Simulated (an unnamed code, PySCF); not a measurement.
CdCl+ (SMILES [Cl][Cd+]): values from several kinds of calculation

**Molecular properties.** Highest occupied level: -15.81 eV (CAM-B3LYP/def2-TZVPD, PySCF) [1]. Highest occupied level: -15.63 eV (M06-2X/def2-TZVPD, PySCF) [1]. Mean static polarisability: 35.1 bohr³ (CAM-B3LYP/def2-TZVPD, PySCF) [1]. Mean static polarisability: 35.0 bohr³ (M06-2X/def2-TZVPD, PySCF) [1]. Orbital gap: 5.78 eV (CAM-B3LYP/def2-TZVPD, PySCF) [1]. Orbital gap: 5.61 eV (M06-2X/def2-TZVPD, PySCF) [1]. Vertical electron affinity (to the doublet; negative means unbound): 8.64 eV (CCSD(T)/CBS(def2-TZVPPD,def2-QZVPPD), the unnamed code) [2]. Vertical ionisation energy (to the doublet): 16.91 eV (CCSD(T)/CBS(def2-TZVPPD,def2-QZVPPD), the unnamed code) [2].

[1] gas phase, geometry B3LYP-D3(BJ)/def2-TZVPD. [2] geometry B3LYP-D3(BJ)/def2-TZVP (unnamed code). Frozen core, no spin-orbit coupling.

Read each number with its level of theory.
